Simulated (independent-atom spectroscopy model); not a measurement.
X-ray reflectivity of Cr / Al₂O₃

Simulated: specular X-ray reflectivity by Parratt recursion with Névot-Croce roughness and Henke factors; no beam divergence or background; θ is the grazing angle of incidence, not 2θ. Photon energy 6930.3 eV; layers from the top.

| layer | density (g/cm³) | thickness (nm) | roughness of its top (nm) |
| --- | --- | --- | --- |
| Cr | 6.95 | 3 | 0.86 |
| Al₂O₃ | 3.95 | substrate | 0.11 |

| θ (°) | log₁₀ R |
| --- | --- |
| 0.1 | -0.03 |
| 0.15 | -0.04 |
| 0.2 | -0.06 |
| 0.25 | -0.09 |
| 0.3 | -0.13 |
| 0.35 | -0.57 |
| 0.4 | -0.95 |
| 0.45 | -1.18 |
| 0.5 | -1.36 |
| 0.55 | -1.52 |
| 0.6 | -1.66 |
| 0.65 | -1.79 |
| 0.7 | -1.91 |
| 0.75 | -2.03 |
| 0.8 | -2.15 |
| 0.85 | -2.27 |
| 0.9 | -2.39 |
| 0.95 | -2.52 |
| 1 | -2.64 |
| 1.05 | -2.77 |
| 1.1 | -2.91 |
| 1.15 | -3.04 |
| 1.2 | -3.19 |
| 1.25 | -3.34 |
| 1.3 | -3.50 |
| 1.35 | -3.66 |
| 1.4 | -3.84 |
| 1.45 | -4.03 |
| 1.5 | -4.23 |
| 1.55 | -4.44 |
| 1.6 | -4.66 |
| 1.65 | -4.86 |
| 1.7 | -5.03 |
| 1.75 | -5.12 |
| 1.8 | -5.14 |
| 1.85 | -5.10 |
| 1.9 | -5.06 |
| 1.95 | -5.01 |
| 2 | -4.98 |
| 2.05 | -4.96 |

The reflectivity stays below one half from 0.35° on. Away from its ends the grid shows 1 minimum deeper than 0.02 in log₁₀ R, and log₁₀ R is -5.0 at 2.05°.
